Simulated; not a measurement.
**Is this Ti2H stable against decomposition?**

Level of theory: DFT PBE, scalar-relativistic, plane waves, PAW. Settings: cutoff 420 eV, Γ-centred meshes spaced at most about 0.3 Å⁻¹, and about 0.25 Å⁻¹ or finer for metals (2π included), Gaussian smearing. No spin polarisation.

Energies over the elements count from the elements' standard structures at the same level (H₂ as a molecule), with no fitted energy shifts.

All energies are static (0 K, no zero-point motion). With hydrogen, zero-point motion can shift formation energies by some tens of meV/atom.

The competitors are the elements and 7 reference phases of this chemical system (from databases or known types: Ti2H, Ti2H3, Ti4H3, Ti4H5, Ti4H7, TiH, TiH2), relaxed at the same level; other known phases may be missing.

The candidate was reached from: random cell.

```cif
data_structure
_symmetry_space_group_name_H-M 'P4mm'
_symmetry_Int_Tables_number 99
_cell_length_a 2.7798
_cell_length_b 2.7798
_cell_length_c 4.7043
_cell_angle_alpha 90.000
_cell_angle_beta 90.000
_cell_angle_gamma 90.000
_cell_volume 36.35
loop_
_atom_site_label
_atom_site_type_symbol
_atom_site_symmetry_multiplicity
_atom_site_Wyckoff_symbol
_atom_site_fract_x
_atom_site_fract_y
_atom_site_fract_z
_atom_site_occupancy
Ti1 Ti 1 a 0.00000 0.00000 0.31254 1
Ti2 Ti 1 b 0.50000 0.50000 0.83249 1
H1 H 1 b 0.50000 0.50000 0.25300 1
```

Q: Where does it stand against these competitors?

A: Not stable. Its formation energy is -0.186 eV/atom. The lowest competing mixture at this composition is this:

| phase | space group | source | share of atoms | ΔE_f (eV/atom) |
| --- | --- | --- | --- | --- |
| Ti | - | element | 0.5000 | -0.0055 |
| TiH2 | I4/mmm (No. 139) | Materials Project | 0.5000 | -0.494 |

The lowest database cell of Ti (-0.0055) lies slightly below the reference, hence the non-zero entry.

The mixture lies at -0.250 eV/atom, and the candidate lies 64 meV/atom above it. The candidate matches no cell in the subsets of the Crystallography Open Database and the Materials Project at hand. It is metastable at best. Whether it is a true minimum wasn't tested by phonons.
